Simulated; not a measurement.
Re (dhcp (α-La type)), relaxed with r²SCAN (plane waves, PAW): a = 2.759 Å, b = 2.759 Å, c = 8.909 Å, α = 90.00°, β = 90.00°, γ = 120.00°.

Question: The same phase is relaxed and computed with PBEsol in the same code. What is the cell now?

Answer: a = b = 2.751 Å, c = 8.875 Å, α = β = 90.00°, γ = 120.00°.

Not the usual ambient phase: Re, dhcp (α-La type). All cells were relaxed under the symmetry of their starts (and spin orders); stability against distortions was not tested throughout. Named crystals with no word on spin ran without spin polarisation. Scalar-relativistic: spin–orbit coupling is off unless named, which matters more the heavier the elements.

Potentials: the earlier of the program's two PAW sets. The files were generated under PBE; for other functionals the program regenerates the frozen cores, and for LDA and PBEsol the local potential too.

The program is a plane-wave DFT code.
